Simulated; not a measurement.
La$_{2}$CuO$_{4}$:
```
La2CuO4
1.0
   -1.97941     1.97941     6.25556
    1.97941    -1.97941     6.25556
    1.97941     1.97941    -6.25556
La Cu O
2 1 4
Cartesian
  0.00000   0.00000   8.11062
  0.00000   0.00000   4.40051
  0.00000   0.00000   0.00000
  1.97941   0.00000   0.00000
  0.00000   1.97941   0.00000
  0.00000   1.97941   3.12778
  1.97941   0.00000   3.12778
```

Relaxed with PBEsol. Special points in fractions of this cell's reciprocal vectors: Γ (0.000, 0.000, 0.000); X (0.000, 0.000, 0.500); P (0.250, 0.250, 0.250); N (0.000, 0.500, 0.000); M (0.500, 0.500, -0.500); S (0.275, 0.725, -0.275); S0 (-0.275, 0.275, 0.275); R (-0.050, 0.050, 0.500); G (0.500, 0.500, -0.050).

### Question
List the band energies nearest the Fermi level at these points for PBEsol (plane waves, PAW).

### Answer
In eV from the Fermi level; about four levels below and three above (degenerate sets whole), none deeper than 8.9 eV; points with the same levels are listed once.

```csv
k,below,above
Γ,-1.46 -1.46 -0.59 -0.59,2.40 4.64 5.01
X,-0.67 -0.66 -0.60 -0.60,2.06 2.58 4.54
P,-0.67 -0.65 -0.63 -0.63,2.06 2.58 4.54
N,-0.91 -0.60 -0.59 -0.44,4.13 4.63 4.77
M,-0.93 -0.93 -0.78 -0.78,3.17 4.76 5.00
S,-1.08 -0.61 -0.60 -0.39,4.26 4.47 4.84
R,-0.73 -0.68 -0.62 -0.56,1.97 2.66 4.51
```

Space group I4/mmm. The workflow started from a Materials Project entry (that database holds measured and hypothetical structures alike); the Crystallography Open Database copy checked does not list it. COD files the formula under space group No. 64, 69. Whether it is the stable phase at ambient conditions was not checked. The PBEsol relaxation kept the symmetry of its start; whether a distortion lowers the energy is not shown. The run is not spin-polarised. No Hubbard U is applied. Without spin polarisation and U, an open-shell compound can come out a false metal. Scalar-relativistic: spin–orbit coupling is off unless named, which matters more the heavier the elements.

Potentials: the later of the program's two PAW sets.
